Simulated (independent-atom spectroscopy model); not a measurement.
Simulated: specular X-ray reflectivity by Parratt recursion with Névot-Croce roughness and Henke factors; no beam divergence or background; θ is the grazing angle of incidence, not 2θ. Photon energy 17479.3 eV (λ = 0.7093 Å).

Problem. A film of MgO lies on SrTiO₃ (density 5.12 g/cm³, roughness 0.95 nm). What thickness, density and surface roughness give this curve?

```tsv
θ (°)	log₁₀ R
0.08	0.00
0.11	-0.01
0.14	-0.29
0.17	-1.28
0.2	-1.61
0.23	-2.43
0.26	-2.90
0.29	-2.66
0.32	-2.82
0.35	-3.35
0.38	-3.93
0.41	-3.73
0.44	-3.73
0.47	-4.05
0.5	-4.64
0.53	-4.79
0.56	-4.65
0.59	-4.79
0.62	-5.22
0.65	-5.73
0.68	-5.67
0.71	-5.65
0.74	-5.92
0.77	-6.42
0.8	-6.73
0.83	-6.66
0.86	-6.77
0.89	-7.13
0.92	-7.63
0.95	-7.78
0.98	-7.80
1.01	-8.02
1.04	-8.45
1.07	-8.87
1.1	-8.96
```

Solution. The curve was made with thickness 14.4 nm, density 3.47 g/cm³ and roughness 0.89 nm. In a fit the fringe spacing fixes the thickness, the fringe contrast the density (the film is lighter than the substrate, whose critical angle can dominate), and the decay at high angle the roughness. Three successive clear minima on this grid, from 0.53° to 0.8°, give λ/(2Δsin θ) ≈ 15 nm without a refraction correction.
